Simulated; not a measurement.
The relaxed structure here is a generated cell of Si2W: the first start was made by placing the elements on the sites of a structure type, and the end was not matched to a known phase here, so it may be hypothetical. Known forms of Si2W include space group No. 139.

The end point of a relaxation of Si$_{2}$W. Computed with r2SCAN (plane waves to 500 eV, PAW, scalar-relativistic).

```xyz
6
Lattice="3.3615 0.0000 0.0000 0.0000 3.3615 0.0000 0.0000 0.0000 7.5975" Properties=species:S:1:pos:R:3 pbc="T T T"
Si     0.0000     0.0000     0.0000
Si     1.6808     1.6808     0.0000
Si     1.6808     0.0000     3.0621
Si     0.0000     1.6808     4.5354
W      1.6808     0.0000     5.6817
W      0.0000     1.6808     1.9158
```

Task: Determine the symmetry and give the standard cell with its independent sites.

Result: Space group P4/nmm, origin choice 1 (No. 129); a = b = 3.362 Å, c = 7.598 Å, α = β = γ = 90.00°

```
atom  site  symmetry       x       y       z
----  ----  --------  ------  ------  ------
Si      2a      -4m2  0.0000  0.0000  0.0000
Si      2c       4mm  0.5000  0.0000  0.4030
W       2c       4mm  0.0000  0.5000  0.2522
```

Task: Give the shortest distances between elements (the closest pairs, up to four, under 3.6 Å).

Result: Si–Si 2.38 Å; Si–W 2.55 Å; W–W 3.36 Å.

| Quantity | Result |
|---|---|
| Volume per atom | 14.31 Å³ |
| Band gap | zero (metallic) |
| Density of states at the Fermi level | about 0.097 states/eV/atom (0.05 eV Fermi–Dirac broadening, 14×14×6 k-mesh) |

No spin polarisation in the result.

The run could not lose the symmetry of its start; a randomly shaken copy of 12 atoms returns to this structure.
